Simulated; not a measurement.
A plane-wave DFT run (scalar-relativistic PAW potentials unless the input names others): input and command.

```yaml
crystal:
  lattice:
    - [-4.7992946633, 4.7992946633, 0.0]
    - [0.0, 4.7992946633, -4.9806413405]
    - [-4.7992946633, 0.0, -4.9806413405]
  atoms:
    - { symbol: Cs, position: [0.5, 0.5, 0.5] }
    - { symbol: Cs, position: [0.0, 0.0, 0.0] }
    - { symbol: Hg, position: [0.7320648731, 0.7679351269, 0.7679351269] }
    - { symbol: Hg, position: [0.2679351269, 0.2320648731, 0.2320648731] }
    - { symbol: F, position: [0.0, 0.5, 0.0] }
    - { symbol: F, position: [0.5, 0.0, 0.5] }
    - { symbol: F, position: [0.0, 0.0, 0.5] }
    - { symbol: F, position: [0.5, 0.5, 0.0] }
    - { symbol: F, position: [0.5, 0.0, 0.0] }
    - { symbol: Br, position: [0.0, 0.5, 0.5] }
basis:
  ecutwfc: 420
kpoints:
  mp_grid: { grid: [6, 6, 6] }
hamiltonian:
  xc: pbe
  pseudopotentials: { kind: nc }
scf:
  occupations: { method: gaussian, width: 0.1 }
  max_iter: 100
output:
  forces: true
  eigenvalues: true
  stress: true
magnetization:
  spin_polarized: true
  spin_orbit: true
```

```bash
dft run input.yaml --threads 2 --pin off --max-ram 5120MiB --backend cpu --events-out ev --progress --plain --runs-dir out
```

**Question.** What is wrong with this input?

**Answer.** The program refuses it, because of spin-orbit coupling on scalar files and without noncollinear: true (magnetization: not typed → {"spin_polarized": true, "spin_orbit": true}; hamiltonian.pseudopotentials: not typed → {"kind": "nc"}). Without those keys it is accepted.

Abridged log:
```
Error: 2 input errors — fix all and re-run
  1. inconsistent input (magnetization.spin_orbit, magnetization.noncollinear): true requires noncollinear: true — spin–orbit coupling acts on 2-spinor wavefunctions; set both flags
  2. inconsistent input (magnetization.spin_orbit, hamiltonian.pseudopotentials.kind): true requires a fully-relativistic hamiltonian.pseudopotentials.kind (nc_fr or paw_fr), or kind: all_electron without datasets and paw, which then solves Dirac's equation on LAPW. paw_fr resolves this project's PAW files (source: dft) by j as it reads them
```